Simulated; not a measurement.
Question: BaSi in space group Cmcm (No. 63; Ba on 4c, Si on 4c) is relaxed with the unnamed program at the PBE level (PAW). What lattice parameters of the conventional cell result?

Answer: a = 5.028 Å, b = 12.118 Å, c = 4.143 Å.

Question: Give the free coordinates with the occupied sites.

Answer: In one choice of origin and axes:

```
atom  site  symmetry       x       y       z
----  ----  --------  ------  ------  ------
Ba      4c       m2m  0.0000  0.1395  0.7500
Si      4c       m2m  0.0000  0.5576  0.2500
```

Question: Is it a metal or does it have a gap at this level?

Answer: No gap at this level.

The workflow started from a Materials Project entry (that database holds measured and hypothetical structures alike); the Crystallography Open Database files this formula in space group No. 63, but the cells were not matched. Whether it is the stable phase at ambient conditions was not checked. The cell was relaxed with PBE under the symmetry of its start; its stability against distortions is not shown here. Scalar-relativistic: spin–orbit coupling is off unless named, which matters more the heavier the elements.

Potentials: the later of the program's two PAW sets.
